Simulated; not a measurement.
Pd:
```xyz
2
Lattice="2.6946 0.0000 0.0000 -1.3473 2.3336 0.0000 0.0000 0.0000 31.0000" Properties=species:S:1:pos:R:3 pbc="T T F"
Pd     0.0000     1.5557    14.3263
Pd     1.3473     0.7779    16.6737
```
Free-standing layer in the xy plane with vacuum along z and no interaction between images.

Relaxed with PBE.

**Question.** All from DFT-PBE with PAW potentials, unless another level is named. Give the highest zone-centre frequency.

**Answer.** 19.7 meV.

**Question.** Next, the dynamical stability at Γ?

**Answer.** no clearly imaginary mode.

Space group P-3m1 (set up as a buckled honeycomb, but so strongly buckled that it is a bilayer of two close-packed planes). The layer was typed in or built on a layer type; whether it exists free-standing was not checked. Symmetry was held in the PBE relaxation. The workflow began spin-polarised and lost its moments.

Potentials: the later of the program's two PAW sets.
